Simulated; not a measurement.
## Ga2AsN: balancing the decomposition

These are results of DFT PBE, scalar-relativistic, plane waves, PAW, not measurements. Settings: cutoff 420 eV, Γ-centred meshes spaced at most about 0.3 Å⁻¹, and about 0.25 Å⁻¹ or finer for metals (2π included), Gaussian smearing. No spin polarisation.

Formation energies are uncorrected and refer to the elements' standard structures at the same level (N₂ as a molecule).

All energies are static (0 K, no zero-point motion). The reference form of As is held partly by dispersion forces, which this level lacks.

A trial structure of Ga2AsN (reached from: As and N ordered on zinc blende sites; relaxed: space group R3m (No. 160), a = 3.631 Å, c = 18.264 Å) has a formation energy of -0.044 eV/atom. At its composition the lowest mixture among the elements and 4 reference phases computed alike (others may be missing) consists of these:

| phase | source | ΔE_f (eV/atom) |
| --- | --- | --- |
| GaAs (F-43m) | COD | -0.352 |
| GaN (P6_3mc) | Materials Project | -0.443 |

Problem. Write the balanced decomposition and find its energy per atom, per formula unit and per mole of formula units.

Solution. Balancing Ga, As and N gives Ga2AsN → GaAs + GaN. The left side holds 4 atoms, and the products take 2/4 (GaAs) and 2/4 (GaN) of them. The mixture therefore lies at 2/4 × (-0.352) + 2/4 × (-0.443) = -0.398 eV/atom. The reaction energy is -0.398 − (-0.044) = -0.354 eV/atom. Times 4 atoms that is -1.416 eV per Ga2AsN, and times 96.485 it is -137 kJ per mole of Ga2AsN. Decomposition is downhill, so the trial structure is unstable against this mixture.
